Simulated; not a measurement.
A starting guess for AlRh:

```xyz
2
Lattice="2.6567 0.0000 0.0000 0.0000 2.6567 0.0000 0.0000 0.0000 3.4822" Properties=species:S:1:pos:R:3 pbc="T T T"
Al     1.3284     1.3284     1.7411
Rh     0.0000     0.0000     0.0000
```

Q: What pressure does r²SCAN (plane waves, PAW) find here?

A: 24.9 GPa.

Q: Cell and atoms are relaxed under the start's symmetry. What changes?

A: The volume grows by 7.4 % and the energy changes by -305 meV/atom; the tetragonal cell (P4/mmm) becomes cubic (Pm-3m, CsCl type) but for a small leftover difference between a and c. Structure at the end of this first relaxation, on a 12×12×10 k-mesh:
```xyz
2
Lattice="2.9770 0.0000 0.0000 0.0000 2.9770 0.0000 0.0000 0.0000 2.9792" Properties=species:S:1:pos:R:3 pbc="T T T"
Al     1.4885     1.4885     1.4896
Rh     0.0000     0.0000     0.0000
```

The cell is a constructed one: a structure type filled with these elements; the Crystallography Open Database copy checked does not list it. Its standing as an ambient phase is unchecked. The cell was relaxed with r²SCAN under the symmetry of its start; its stability against distortions is not shown here. The run is not spin-polarised.

Potentials: the later of the program's two PAW sets.
